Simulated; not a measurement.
MgSe (rock salt, space group No. 225) at seven volumes, DFT-r²SCAN with PAW potentials, scaled uniformly. One row is withheld.

```json
[
 {"V (Å³/atom)": "18.639", "P (GPa)": "7.57"},
 {"V (Å³/atom)": "19.253", "P (GPa)": "4.65"},
 {"V (Å³/atom)": "19.868", "P (GPa)": "2.15"},
 {"V (Å³/atom)": "20.482", "P (GPa)": "0.00"},
 {"V (Å³/atom)": "21.097", "P (GPa)": "?"},
 {"V (Å³/atom)": "21.711", "P (GPa)": "-3.43"},
 {"V (Å³/atom)": "22.326", "P (GPa)": "-4.79"}
]
```

Fit the shown pressures and predict the withheld one.

P = (3/2)B₀(x^(7/2) − x^(5/2))[1 + (3/4)(B′ − 4)(x − 1)] with x = (V₀/V)^(2/3). Least squares on the six rows gives V₀ = 20.482 Å³/atom, B₀ = 66.2 GPa, B′ = 4.07. At V = 21.097, x = 0.9805 and P = -1.84 GPa. The run itself gave -1.84 GPa.

Space group Fm-3m (rock salt). Symmetry was held in the r²SCAN relaxation. The volume moved by -30 % from the start of the relaxation.

Potentials: the later of the program's two PAW sets.
